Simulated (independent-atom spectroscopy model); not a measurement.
**Simulated characterisation of Nb₅Sb₄**

Density 8.353 g/cm³ (from a cell in the Crystallography Open Database); formula mass 952 g/mol; mass fractions Nb 48.8 %, Sb 51.2 %.

**Photoelectron survey.** Peak areas are calculated for a homogeneous solid (computed cross sections, dipole angular factors, TPP-2M paths, tabulated binding energies of the elements, no chemical shifts). The TPP-2M gap parameter is set to 0, which shortens the paths if the solid is an insulator. Listed are full shells bound by more than 14 eV, with kinetic energy above 150 eV and area above 1 % of the strongest (a doublet is listed only if both partners pass the cuts on binding and kinetic energy, and then whole if its stronger partner passes 1 %); Auger lines and the 2s levels of N, O and F are left out, and shallow levels are bands in real solids.

Conditions: photon energy 1486.7 eV, 60° between source and analyser.

| binding energy (eV) | assignment | relative intensity |
| --- | --- | --- |
| 30.8 | Nb 4p3/2 | 8.4 |
| 32.1 | Sb 4d5/2 | 15.8 |
| 32.6 | Nb 4p1/2 | 4.3 |
| 33.3 | Sb 4d3/2 | 11.0 |
| 56.4 | Nb 4s | 4.4 |
| 95.6 | Sb 4p | 24.3 |
| 153.2 | Sb 4s | 7.1 |
| 202.3 | Nb 3d5/2 | 46.4 |
| 205.0 | Nb 3d3/2 | 32.0 |
| 360.6 | Nb 3p3/2 | 50.1 |
| 376.1 | Nb 3p1/2 | 25.4 |
| 466.6 | Nb 3s | 19.3 |
| 528.2 | Sb 3d5/2 | 100.0 |
| 537.5 | Sb 3d3/2 | 68.7 |
| 766.4 | Sb 3p3/2 | 51.0 |
| 812.7 | Sb 3p1/2 | 23.5 |
| 940.0 | Sb 3s | 14.9 |

**Core-loss edges.** Calculated core-loss signals from Born partial cross sections, each subshell integrated from its own tabulated edge; fine structure, white lines and giant resonances are missing. Listed are K, p, d and f edges from 35 to 3200 eV; where a pair is split by more than 0.35 of the window only the lower edge is given, and overlap of windows is ignored.

Conditions: 80 keV beam, collection semi-angle 20 mrad, window 200 eV.

| edge (eV) | assignment | relative intensity | cross section (b) |
| --- | --- | --- | --- |
| 96 | Sb N2,3 | 33.9 | 39500 |
| 202 | Nb M4,5 | 100.0 | 93100 |
| 361 | Nb M2,3 | 10.1 | 9380 |
| 528 | Sb M4,5 | 22.0 | 25600 |
| 766 | Sb M2,3 | 2.0 | 2290 |
| 2371 | Nb L3 | 0.15 | 144 |

**X-ray optical constants.** With n = 1 − δ + iβ, δ and β are computed by summing Henke factors over the formula unit; they are rough near edges. The attenuation length counts photoabsorption alone, and no critical angle is given where β exceeds 0.3 δ.

```
hν (eV)          δ          β  attenuation length (μm)  critical angle (°)
  91.84  6.283e-02  4.535e-02                   0.0237                   –
    262  4.144e-03  4.814e-03                   0.0782                   –
    277  4.154e-03  4.877e-03                   0.0730                   –
 1486.7  5.839e-04  1.497e-04                    0.443                1.96
 2984.3  1.494e-04  3.541e-05                    0.934               0.990
   7650  2.544e-05  2.384e-06                     5.41               0.409
 8047.8  2.299e-05  1.976e-06                     6.21               0.388
 9251.7  1.737e-05  1.177e-06                     9.06               0.338
17479.3  4.724e-06  1.086e-07                     52.0               0.176
```

The total electron density is 2.16 per Å³.

**X-ray fluorescence.** Simulated primary fluorescence of a thick homogeneous sample (Sherman equation, xraylib cascade cross sections); no secondary enhancement or detector response. Only a fixed set of main lines is modelled (Kα, Kβ; from Sc Lℓ, Lη, Lα, Lβ1-4,6,15, Lγ1-3; from Gd Mα and Mβ, which are rough), and Siegbahn partners within 80 eV are merged at their weighted mean. Lines under 1 keV or 0.3 % are left out.

Conditions: 17.479 keV photons, incidence 30°, take-off 60° from the surface.

```
energy (keV)  assignment  relative intensity  depth (μm)
       1.902       Nb Lℓ                0.62        0.67
       2.166    Nb Lα1,2                22.0        0.91
       2.257      Nb Lβ1                 7.8         1.0
       2.329    Nb Lβ3,4                 5.4         1.1
       2.367   Nb Lβ2,15                0.66         1.1
       2.664    Nb Lγ2,3                0.50        0.66
       3.188       Sb Lℓ                 2.8        0.92
       3.437       Sb Lη                 1.3         1.1
       3.604    Sb Lα1,2               100.0         1.2
       3.844      Sb Lβ1                60.8         1.4
       3.915    Sb Lβ3,4                46.1         1.5
       3.980      Sb Lβ6                0.98         1.6
       4.101   Sb Lβ2,15                17.2         1.7
       4.349      Sb Lγ1                 7.0         1.3
       4.600    Sb Lγ2,3                 7.7         1.2
```

The depth is the 1/e sampling depth of each line in this geometry.
